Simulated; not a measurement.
## AlB2-type AcIn2

Level of theory: DFT, PBEsol, scalar-relativistic, no spin polarisation; plane waves to 600 eV with PAW datasets, Γ-centred 8×8×8 mesh, 0.05 eV Gaussian smearing; PAW files: the program's generated set soft_2.

```yaml
crystal:
  lattice:
    - [4.79137, 0.00000, 0.00000]
    - [-2.39568, 4.14945, 0.00000]
    - [0.00000, 0.00000, 4.63559]
  atoms:
    - { symbol: Ac, position: [0.00000, 0.00000, 0.00000] }
    - { symbol: In, position: [0.33333, 0.66667, 0.50000] }
    - { symbol: In, position: [0.66667, 0.33333, 0.50000] }
```

The cell came from substitution into a structure type; no database entry of this phase was matched, which doesn't show that none exists.

The cell has space group P6/mmm (read at 0.01 Å). In it the stress is -0.01, -0.01, 0.05, 0.00, 0.00, 0.00 GPa and the largest force component 0.000 eV/Å. Each change below starts from this cell, without further relaxation. Stress is in GPa, positive in compression, in the order xx, yy, zz, yz, xz, xy; energies are counted from the cell above and are free energies with the smearing's entropy, which match forces and stress in a metal.

Q: What happens when atom 3 (In) is moved by 0.05 Å along y?

A: The energy changes by 9.7 meV per cell, and the force on it along the shift is -0.385 eV/Å (−F/u = 7.71 eV/Å²). Stress: 0.54, -0.47, 0.07, 0.00, 0.00, 0.00.
| atom | Fx (eV/Å) | Fy | Fz |
| --- | --- | --- | --- |
| Ac1 | 0.000 | 0.087 | 0.000 |
| In2 | 0.000 | 0.298 | 0.000 |
| In3 | 0.000 | -0.385 | 0.000 |
In a harmonic crystal the energy would rise by −½F·u = ½ × 7.71 × 0.05² eV = 9.6 meV, which matches.

Q: What stress follows from an engineering strain of 2 % in yy, atoms carried along?

A: -0.55, -2.28, -0.66, 0.00, 0.00, 0.00 GPa; the energy changes by 13.7 meV per cell.
```tsv
atom	Fx (eV/Å)	Fy	Fz
Ac1	0.000	0.000	0.000
In2	0.000	0.101	0.000
In3	0.000	-0.101	0.000
```
The change of the stress over the strain gives a clamped-atom stiffness of about 113 GPa for this component, a secant value that lies under the elastic constant in tension and over it in compression, by several per cent for each per cent of strain.
In a harmonic crystal the energy would rise by V(½Cε² − σ₀ε), with σ₀ the stress of the unstrained cell, = 13.2 meV, close to the run's value; the rest has the sign of the anharmonic part, which a secant stiffness overstates.

No spin–orbit coupling, a notable omission for heavy elements.

Timing: 3 timed runs behind this (PBEsol single point; inputs of 3 atoms) needed 15 to 34 s of wall time each, on 4 threads (processor not recorded). The program was a development build.
